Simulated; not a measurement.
Input file for the program:

Input:
```yaml
crystal:
  lattice:
    - [-1.5793770511, 1.5793770511, 5.5710425051]
    - [1.5793770511, -1.5793770511, 5.5710425051]
    - [1.5793770511, 1.5793770511, -5.5710425051]
  atoms:
    - { symbol: Hf, position: [0.3439593966, 0.3439593966, 0.0] }
    - { symbol: Hf, position: [0.6560406034, 0.6560406034, 0.0] }
    - { symbol: Cu, position: [0.0, 0.0, 0.0] }
kpoints:
  mp_grid: { grid: [18, 18, 18] }
  band_path:
    path:
      - [[0.0, 0.0, 0.0], [0.0, 0.0, 0.5], [0.25, 0.25, 0.25], [0.0, 0.5, 0.0], [0.0, 0.0, 0.0], [0.5, 0.5, -0.5], [0.270092719, 0.729907281, -0.270092719]]  # Γ-X-P-N-Γ-M-S
      - [[-0.270092719, 0.270092719, 0.270092719], [0.0, 0.0, 0.0]]  # S_0-Γ
      - [[0.0, 0.0, 0.5], [-0.0401854381, 0.0401854381, 0.5]]  # X-R
      - [[0.5, 0.5, -0.0401854381], [0.5, 0.5, -0.5]]  # G-M
    npoints: 12
hamiltonian:
  xc: r2scan
  pseudopotentials: { kind: paw }
scf:
  n_extra_bands: 8
  convergence: { dr2_threshold: 0.0000000001 }
  occupations: { method: gaussian, width: 0.1 }
checkpoint: { write: metal.run }
output:
  forces: true
  stress: true
  eigenvalues: true
  cutoff_correction: 700 eV
  dos:
    e_range: [-15.0, 12.0]
    de: 0.05
    nscf_kmesh: { grid: [28, 28, 28] }
    projected: { site_lists: { cell: [Cu, Hf] } }
```

Output (shortened):

```
basis.fft_grid_basis auto: the FFT boxes are laid along the combinations [[1, 0, 1], [0, 1, 1], [0, 0, 1]] of the cell's own vectors, 3.159, 3.159 and 6.002 Å …
Pseudopotential: Hf, paw, valence charge 26
Pseudopotential: Cu, paw, valence charge 19
Functional definition: r2SCAN
Crystal: 3 atoms, lattice volume = 55.586 Å³
Basis set: ecut = 500 eV, 1397 PW (Γ), FFT grids on a1+a3, a2+a3, a3, exchange–correlation on 96×96×180 points (64 copies of the dense FFT grid, shifted against one another)
Bands: 44, of which v1, the nominal top of the filled ones, is band 36 counted from 1 (35 counted from 0)
Symmetry: 16 space group operations
Space group: I4/mmm (ITA 139), of the structure as read, at distance tolerance 3.8e-5 Å
k-points: 480 of 5832
SCF iter   1: F=—  HF=-38097.829517 eV  |F-HF|=—  |Δ(HF+E_count)|=         —  Δρ=2.18e-2  dr2=1.61e-1  dr2_τ=4.06e-2  ethr=1.77e-3  ⟨swp⟩=4.5  Hψ=63668  notcnv=0  defer=3
preconditioner: auto → Kerker (q_TF=auto, 2.842 Å⁻¹)
SCF iter   2: F=—  HF=-38097.843140 eV  |F-HF|=—  |Δ(HF+E_count)|=   1.36e-2  Δρ=1.36e-2  dr2=7.06e-2  dr2_τ=2.80e-3  ethr=2.27e-4  ⟨swp⟩=2.0  Hψ=44577  notcnv=0  defer=1503
SCF iter   3: F=—  HF=-38097.828113 eV  |F-HF|=—  |Δ(HF+E_count)|=   1.50e-2  Δρ=7.40e-3  dr2=2.37e-2  dr2_τ=4.68e-4  ethr=9.94e-5  ⟨swp⟩=2.0  Hψ=39144  notcnv=0  defer=1503
SCF iter   4: F=—  HF=-38097.826277 eV  |F-HF|=—  |Δ(HF+E_count)|=   1.84e-3  Δρ=2.77e-3  dr2=5.18e-3  dr2_τ=2.02e-4  ethr=3.33e-5  ⟨swp⟩=1.5  Hψ=25061  notcnv=0  defer=1503
SCF iter   5: F=—  HF=-38097.826290 eV  |F-HF|=—  |Δ(HF+E_count)|=   1.33e-5  Δρ=1.73e-3  dr2=1.81e-3  dr2_τ=2.49e-5  ethr=7.29e-6  ⟨swp⟩=2.0  Hψ=24087  notcnv=0  defer=1503
SCF iter   6: F=—  HF=-38097.826355 eV  |F-HF|=—  |Δ(HF+E_count)|=   6.46e-5  Δρ=4.52e-4  dr2=1.76e-4  dr2_τ=4.01e-6  ethr=2.55e-6  ⟨swp⟩=2.0  Hψ=24584  notcnv=0  defer=1503
SCF iter   7: F=—  HF=-38097.826343 eV  |F-HF|=—  |Δ(HF+E_count)|=   1.20e-5  Δρ=2.04e-4  dr2=1.60e-5  dr2_τ=1.66e-7  ethr=2.48e-7  ⟨swp⟩=2.0  Hψ=32646  notcnv=0  defer=1503
SCF iter   8: F=—  HF=-38097.826349 eV  |F-HF|=—  |Δ(HF+E_count)|=   5.55e-6  Δρ=2.98e-5  dr2=5.16e-7  dr2_τ=7.58e-8  ethr=2.25e-8  ⟨swp⟩=2.0  Hψ=28068  notcnv=0  defer=1503
SCF iter  12: F=-38097.826349 eV  HF=-38097.826349 eV  |F-HF|=4.37e-11  |Δ(HF+E_count)|=  5.09e-11  Δρ=2.11e-7  dr2=2.91e-11  dr2_τ=1.81e-12  ethr=1.00e-12  ⟨swp⟩=9.1  Hψ=93982  notcnv=0
SCF 1 converged in 12 iterations: F = -38097.826349 eV  dr2 = 2.91e-11
NSCF: frozen V_eff on 112 k-points
NSCF: frozen V_eff on 1639 k-points
SCF converged after 12 iterations
Free energy (F): -38097.826349 eV
Harris-Foulkes:  -38097.826349 eV  (|F-HF|=4.37e-11)
Internal energy: -38097.818844 eV  (E = F + TS)
E sigma→0 (E₀):  -38097.822596 eV
Entropy (-TS):   -0.007504 eV (-2.501 meV/atom)
Estimated correction to a cutoff of 700 eV: -0.002948 eV
Fermi energy:    19.451841 eV
--- Per-component energies (eV) ---
  E_band       = -314.228880
  E_kinetic    = 1148.461592
  E_local      = -14084.768973  (includes V_loc(G=0)·N_el)
  E_nonlocal   = -2107.406269
  E_hartree    = 6523.042110
  E_xc         = -651.241989
  E_vxc        = -712.809211  (∫ρ·V_xc dr)
  E_paw        = -15578.276952  (= ΣΔE_a)
  E_vpaw       = 2357.895188  (= ΣTr[D̂ρ^β])
  E_aug_tail   = 0.000136  (compensation charges beyond the density's cutoff)
  E_vtau       = 38.314700  (kinetic-family band-sum trace: ∫τ·v_τ [+ j·A + Jᵃ·Aᵃ] dr)
  E_ewald      = -13347.970435
  E_core_change = 0.341936  (= ΣΔE_core)
  E_smearing   = -0.007504  (= −TS)
  E_closure    = 0.000000  (closes the sum)
  Σ components = -38097.826349   (vs F -38097.826349, Δ=0.00e0)
  [band-id]    e_kinetic+e_local+e_nonlocal+2·e_hartree+e_vxc+e_vpaw+e_augmentation_tail+e_vtau = -314.228617   (vs E_band -314.228880, Δ=2.63e-4)
--- Forces (eV/Å), atoms counted from 1 ---
  atom   1  Hf     0.00000000     0.00000000     0.00856647
  atom   2  Hf     0.00000000     0.00000000    -0.00856647
  atom   3  Cu     0.00000000     0.00000000     0.00000000
  max |Σ_I F_I| component: 1.21e-17 eV/Å
--- Stress (GPa, compression-positive) ---
       -0.001137       0.000000       0.000000
        0.000000      -0.001137       0.000000
        0.000000       0.000000      -0.009699
  P = ⅓ Tr σ = -0.0040 GPa (-0.040 kbar)
--- Band table (eV; the first three rows and the last of 480) ---
  k-point 0: bands = ["-97.5267", "-53.3520", "-53.3520", "-53.2852", "-44.1103", "-44.0395", "-12.4155", "-11.9847", "-11.9847", "-11.8301", "-11.7725", "-11.7725", "7.4653", "7.4839", "7.4839", "7.4914", "7.4982", "7.5003", "7.5031", "7.5031", "7.5149", …
  k-point 1: bands = ["-97.5267", "-53.3521", "-53.3521", "-53.2852", "-44.1079", "-44.0391", "-12.4099", "-12.0078", "-11.9992", "-11.8159", "-11.7906", "-11.7830", "7.4669", "7.4827", "7.4844", "7.4914", "7.4998", "7.4999", "7.5029", "7.5031", "7.5160", …
  k-point 2: bands = ["-97.5266", "-53.3524", "-53.3524", "-53.2851", "-44.1010", "-44.0381", "-12.3950", "-12.0562", "-12.0410", "-11.8409", "-11.8130", "-11.7928", "7.4715", "7.4809", "7.4860", "7.4909", "7.4991", "7.5021", "7.5023", "7.5038", "7.5190", …
  k-point 479: bands = ["-97.5267", "-53.3520", "-53.3520", "-53.2852", "-44.1069", "-44.0429", "-12.3184", "-11.9913", "-11.9913", "-11.9355", "-11.7655", "-11.7655", "7.4601", "7.4852", "7.4852", "7.4909", "7.4941", "7.5032", "7.5032", "7.5100", "7.5207", …
```

Cost: very roughly 8 core-minutes on shared cores.

The workflow started from an entry of the Crystallography Open Database (COD). Whether it is the stable phase at ambient conditions was not checked. The cell was relaxed with r²SCAN under the symmetry of its start; its stability against distortions is not shown here. The run is not spin-polarised. Spin–orbit coupling is left out wherever it is not named.

Potentials: the later of the program's two PAW sets.

The program is a plane-wave DFT code.
